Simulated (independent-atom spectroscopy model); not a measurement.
MgCd₃: photoelectron survey

Material: MgCd₃, density 7.073 g/cm³ (from a cell in the Crystallography Open Database). Peak areas are calculated for a homogeneous solid (computed cross sections, dipole angular factors, TPP-2M paths, tabulated binding energies of the elements, no chemical shifts). The TPP-2M gap parameter is set to 0, which shortens the paths if the solid is an insulator. Listed are full shells bound by more than 14 eV, with kinetic energy above 150 eV and area above 1 % of the strongest (a doublet is listed only if both partners pass the cuts on binding and kinetic energy, and then whole if its stronger partner passes 1 %); Auger lines and the 2s levels of N, O and F are left out, and shallow levels are bands in real solids.

Conditions: photon energy 1486.7 eV, 54.7° between source and analyser.

Peaks as binding energy (eV) (assignment, relative intensity): 49.3 (Mg 2p, 1.2), 63.9 (Cd 4p, 23.5), 88.6 (Mg 2s, 2.0), 109.8 (Cd 4s, 7.1), 405.2 (Cd 3d5/2, 100.0), 411.9 (Cd 3d3/2, 68.8), 618.4 (Cd 3p3/2, 62.1), 652.6 (Cd 3p1/2, 29.9), 772.0 (Cd 3s, 19.6), 1303.0 (Mg 1s, 10.2).
